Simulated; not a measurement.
The computed numbers are results of LDA, scalar-relativistic (collinear spin) in a plane-wave PAW code at 420 eV, Γ-centred 12×12×12 mesh, 0.05 eV Gaussian smearing; PAW files: the program's generated set soft_2.

A compound XCl2 has these computed properties.

```
Space group                                  : I4/mmm (No. 139)
Conventional cell                            : a = 3.380 Å, b = 3.380 Å, c = 11.506 Å, α = 90.00°, β = 90.00°, γ = 90.00°
Volume                                       : 21.91 Å³/atom
Band gap                                     : zero (metallic)
Density of states at the Fermi level         : about 1 states/(eV·atom)
Magnetic state                               : ferromagnetic (the only order tried)
Site spin moments                            : X 6.43 μB
Spin moment of the cell                      : 6.88 μB
f electrons (orthogonalised atomic orbitals) : X 7.38
```

Sites: X on 2a, Cl on 4e.

**Question.** Which element is X?
A. Cm
B. Ac
C. Th
D. Pa

**Answer.** A. X is Cm, so the compound is CmCl2.

This is a trial structure made by placing the elements on a prototype's sites, so it needn't be the stable form.

Semilocal functionals without a Hubbard U often give a metal, as here, for f-electron compounds that are insulators. No spin–orbit coupling, a notable omission for heavy elements. The run wasn't fully tested for a lower electronic state. Site moments are of spin, integrated over atomic spheres. The structure is built of weakly bound layers, and this functional has no dispersion term, so their spacing and all that hangs on it (volume, the soft elastic constants, low modes, dielectric constants) are poorly given. No antiparallel order was tried.

A run of the calculation behind this (3 atoms in its input, 3 SCF iterations) took 48 s on 4 threads of Arm Neoverse N1, with a peak memory of 1.2 GiB. The command was `dft run input.yaml --threads 4 --pin off --max-ram 4096MiB --backend cpu --events-out ev --progress --plain --runs-dir out`. The host was shared with other jobs. The program was a development build.
